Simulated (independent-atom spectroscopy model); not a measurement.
# X-ray reflectivity of Hf / Sn / SrTiO₃

Calculated: specular X-ray reflectivity by Parratt recursion with Névot-Croce roughness and Henke factors; no beam divergence or background; θ is the grazing angle of incidence, not 2θ. Photon energy 8047.8 eV; layers from the top.

```tsv
layer	density (g/cm³)	thickness (nm)	roughness of its top (nm)
Hf	11.58	3.01	0.51
Sn	6.43	41.5	0.67
SrTiO₃	5.12	substrate	0.12
```

(θ (°), log₁₀ R): (0.070, -0.01), (0.090, -0.02), (0.110, -0.02), (0.130, -0.03), (0.150, -0.03), (0.170, -0.04), (0.190, -0.04), (0.210, -0.05), (0.230, -0.06), (0.250, -0.07), (0.270, -0.09), (0.290, -0.11), (0.310, -0.14), (0.330, -0.21), (0.350, -0.36), (0.370, -0.50), (0.390, -0.66), (0.410, -0.74), (0.430, -0.83), (0.450, -0.96), (0.470, -1.01), (0.490, -1.06), (0.510, -1.17), (0.530, -1.25), (0.550, -1.28), (0.570, -1.33), (0.590, -1.43), (0.610, -1.51), (0.630, -1.53), (0.650, -1.56), (0.670, -1.66), (0.690, -1.75), (0.710, -1.78), (0.730, -1.79), (0.750, -1.87), (0.770, -1.98), (0.790, -2.03), (0.810, -2.04), (0.830, -2.08), (0.850, -2.18), (0.870, -2.28), (0.890, -2.30), (0.910, -2.31), (0.930, -2.38), (0.950, -2.50), (0.970, -2.58), (0.990, -2.58), (1.010, -2.60), (1.030, -2.69), (1.050, -2.83), (1.070, -2.89), (1.090, -2.87), (1.110, -2.90), (1.130, -3.03), (1.150, -3.17), (1.170, -3.20), (1.190, -3.17), (1.210, -3.22), (1.230, -3.38), (1.250, -3.52)

The reflectivity stays below one half from 0.35° on. Away from its ends the grid shows 1 minimum deeper than 0.02 in log₁₀ R, and log₁₀ R is -3.5 at 1.25°.
